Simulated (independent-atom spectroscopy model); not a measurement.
Calculated for a thin film: kinematic factor at the mean atomic weight, Rutherford cross section in the laboratory frame with L'Ecuyer screening, area = atoms × cross section. Energy loss, isotope splitting and nuclear resonances are left out, resolution is ideal, and atoms about as light as the ion give no peak. Conditions: 2 MeV ⁴He ions, scattering angle 150°.

Q: Which composition gives this spectrum?

```csv
energy (keV),relative intensity
770,3.3
1794,59.1
1841,100.0
```

In this model the signal per atom, relative to the largest, is 0.0109 for the peak at 770, 0.591 for the peak at 1794, 1.00 for the peak at 1841.

A. Ba₅Ta₄O₁₅
B. BaTaO₃
C. BaTa₆O₁₆
D. Ba₄Ta₂O₉

A: B. Assignments: 770 O, 1794 Ba, 1841 Ta. Intensity over signal per atom gives O 3.3/0.0109 ≈ 300, Ba 59.1/0.591 ≈ 100, Ta 100.0/1.00 ≈ 100, in the ratio 3 : 1 : 1.
